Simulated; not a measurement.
HfSO:
```cif
data_Hf4O4S4
_chemical_formula_sum 'Hf4 S4 O4'
_space_group_name_H-M_alt 'P213'
_space_group_IT_number 198
_space_group_name_Hall 'P 2ac 2ab 3'
_cell_length_a 5.64594
_cell_length_b 5.64594
_cell_length_c 5.64594
_cell_angle_alpha 90.000
_cell_angle_beta 90.000
_cell_angle_gamma 90.000
loop_
_atom_site_label
_atom_site_type_symbol
_atom_site_symmetry_multiplicity
_atom_site_Wyckoff_symbol
_atom_site_fract_x
_atom_site_fract_y
_atom_site_fract_z
_atom_site_occupancy
Hf1 Hf 4 a 0.31993 0.31993 0.31993 1
S1 S 4 a 0.58245 0.58245 0.58245 1
O1 O 4 a 0.90575 0.90575 0.90575 1
```

Relaxed with PBEsol.

Q: Decompose the optical modes at the zone centre into irreducible representations, and say which are infrared and Raman allowed.

A: Point group 23: Γ_opt = 3A + 3E + 8T. Infrared: T. Raman: A, E, T.

Q: Assign frequencies (DFPT, DFT-PBEsol with PAW potentials; without the LO–TO term).

A: E 104, A 123, T 130, T 189, T 230, A 243, T 252, E 257, T 275, A 305, T 351, E 519, T 528, T 595 cm⁻¹.

Space group P2_13. The first step of the workflow began from a Materials Project structure, measured or hypothetical; the Crystallography Open Database copy checked does not list it. Whether it is the stable phase at ambient conditions was not checked. The cell was relaxed with PBEsol under the symmetry of its start; its stability against distortions is not shown here. The run is not spin-polarised. Spin–orbit coupling is left out wherever it is not named.

Potentials: the earlier of the program's two PAW sets. The files were generated under PBE; for other functionals the program regenerates the frozen cores, and for LDA and PBEsol the local potential too.
